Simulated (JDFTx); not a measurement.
An input for JDFTx (a modified build) (LiTl(100), CANDLE, water, 1 M NaF; bohr, hartree) and the course of its log:

```
lattice \
  6.5002421290 0.0000000000 0.0000000000 \
  0.0000000000 6.5002421290 0.0000000000 \
  0.0000000000 0.0000000000 43.2747282539
coords-type Lattice
ion Li 0.0000000000 0.0000000000 -0.1422131595 0
ion Li 0.0000000000 0.0000000000 0.0000000000 0
ion Li 0.0000000000 0.0000000000 0.1422131595 0
ion Tl 0.5000000000 0.5000000000 -0.0751043670 0
ion Tl 0.5000000000 0.5000000000 0.0751043670 0
ion-species pseudo/li_pbe_v1.4.upf
ion-species pseudo/tl_pbe_v1.2.upf
elec-cutoff 20 100
elec-ex-corr gga-PBE
coulomb-interaction Slab 001
coulomb-truncation-embed 0 0 0
kpoint-folding 6 6 1
elec-smearing Fermi 0.01
elec-n-bands 28
target-mu -0.045569
electronic-scf nIterations 100 energyDiffThreshold 1e-07
fluid LinearPCM
pcm-variant CANDLE
fluid-solvent H2O
fluid-cation Na+ 1
fluid-anion F- 1
fluid-minimize nIterations 400 knormThreshold 1e-12
wavefunction read f0.wfns
elec-initial-eigenvals f0.eigenvals
elec-initial-fillings read f0.fillings
fluid-initial-state f0.fluidState
dump-name f0_u0.$VAR
dump End State Ecomponents EigStats BandEigs Forces ElecDensity IonicPositions Fillings Kpoints Dtot FluidDebug BoundCharge FluidDensity
```

```
[one cycle in 5 is shown, and the last three; fluid-solver lines are left out]
	FillingsUpdate:  mu: -0.045569000  nElectrons: 36.242613
SCF: Cycle:  0   G: -122.187317334155466   dG: +2.229e-02   |Residual|: 4.533e-02   |deigs|: 2.824e-07
	FillingsUpdate:  mu: -0.045569000  nElectrons: 36.894162
SCF: Cycle:  5   G: -121.998185028009374   dG: +1.414e-01   |Residual|: 7.270e-02   |deigs|: 1.008e-02
	FillingsUpdate:  mu: -0.045569000  nElectrons: 36.021052
SCF: Cycle: 10   G: -122.206332070058437   dG: -2.168e-01   |Residual|: 3.855e-02   |deigs|: 1.987e-02
	FillingsUpdate:  mu: -0.045569000  nElectrons: 35.063952
SCF: Cycle: 15   G: -122.209568301180283   dG: -1.890e-04   |Residual|: 4.907e-03   |deigs|: 4.384e-04
	FillingsUpdate:  mu: -0.045569000  nElectrons: 34.849605
SCF: Cycle: 20   G: -122.204450233530778   dG: -1.597e-03   |Residual|: 4.349e-03   |deigs|: 6.493e-03
	FillingsUpdate:  mu: -0.045569000  nElectrons: 34.878662
SCF: Cycle: 25   G: -122.205042153710906   dG: +9.731e-05   |Residual|: 3.780e-03   |deigs|: 3.614e-03
	FillingsUpdate:  mu: -0.045569000  nElectrons: 34.929847
SCF: Cycle: 30   G: -122.206497339345674   dG: -5.665e-05   |Residual|: 3.627e-03   |deigs|: 1.477e-03
	FillingsUpdate:  mu: -0.045569000  nElectrons: 34.548018
SCF: Cycle: 35   G: -122.176984812693277   dG: +3.208e-02   |Residual|: 1.414e-02   |deigs|: 1.155e-02
	FillingsUpdate:  mu: -0.045569000  nElectrons: 34.768639
SCF: Cycle: 40   G: -122.200592160322898   dG: +6.192e-03   |Residual|: 6.372e-03   |deigs|: 4.360e-03
	FillingsUpdate:  mu: -0.045569000  nElectrons: 34.414945
SCF: Cycle: 45   G: -122.147276826842116   dG: -3.071e-02   |Residual|: 2.021e-02   |deigs|: 2.504e-03
	FillingsUpdate:  mu: -0.045569000  nElectrons: 34.738426
SCF: Cycle: 50   G: -122.200367655903833   dG: +1.760e-03   |Residual|: 6.340e-03   |deigs|: 1.347e-03
	FillingsUpdate:  mu: -0.045569000  nElectrons: 33.642458
SCF: Cycle: 55   G: -121.848198390182972   dG: +2.074e-01   |Residual|: 5.071e-02   |deigs|: 8.764e-03
	FillingsUpdate:  mu: -0.045569000  nElectrons: 34.920536
SCF: Cycle: 60   G: -122.205054699389436   dG: -2.763e-03   |Residual|: 3.676e-03   |deigs|: 4.747e-03
	FillingsUpdate:  mu: -0.045569000  nElectrons: 35.080039
SCF: Cycle: 65   G: -122.205924813185661   dG: -8.621e-03   |Residual|: 5.956e-03   |deigs|: 3.964e-03
	FillingsUpdate:  mu: -0.045569000  nElectrons: 34.663975
SCF: Cycle: 70   G: -122.189050266267344   dG: -8.579e-03   |Residual|: 1.067e-02   |deigs|: 3.048e-03
	FillingsUpdate:  mu: -0.045569000  nElectrons: 38.312919
SCF: Cycle: 75   G: -121.284546884886581   dG: -1.568e-01   |Residual|: 1.143e-01   |deigs|: 4.438e-03
	FillingsUpdate:  mu: -0.045569000  nElectrons: 35.150822
SCF: Cycle: 80   G: -122.182076114512910   dG: +1.444e-02   |Residual|: 1.396e-02   |deigs|: 4.033e-03
	FillingsUpdate:  mu: -0.045569000  nElectrons: 35.192561
SCF: Cycle: 85   G: -122.195010067144764   dG: +5.642e-04   |Residual|: 1.165e-02   |deigs|: 8.126e-04
	FillingsUpdate:  mu: -0.045569000  nElectrons: 34.867219
SCF: Cycle: 90   G: -122.203677729187618   dG: +8.345e-03   |Residual|: 6.174e-03   |deigs|: 1.065e-02
	FillingsUpdate:  mu: -0.045569000  nElectrons: 35.268546
SCF: Cycle: 95   G: -122.198658145383220   dG: -1.342e-02   |Residual|: 1.448e-02   |deigs|: 1.841e-02
	FillingsUpdate:  mu: -0.045569000  nElectrons: 35.481693
SCF: Cycle: 97   G: -122.199220281981297   dG: +7.420e-03   |Residual|: 2.833e-02   |deigs|: 4.562e-03
	FillingsUpdate:  mu: -0.045569000  nElectrons: 35.603525
SCF: Cycle: 98   G: -122.202818837608646   dG: -3.599e-03   |Residual|: 3.135e-02   |deigs|: 2.601e-03
	FillingsUpdate:  mu: -0.045569000  nElectrons: 35.584243
SCF: Cycle: 99   G: -122.199599236831531   dG: +3.220e-03   |Residual|: 3.180e-02   |deigs|: 9.588e-04
SCF: None of the convergence criteria satisfied after 100 iterations.
IonicMinimize: Iter:   0  G: -122.199599236831531  |grad|_K:  0.000e+00
IonicMinimize: Converged (|grad|_K<1.000000e-04).
```

This run gave no converged result. The electronic loop ended without meeting its threshold, so the last energy, electron count and forces aren't results.
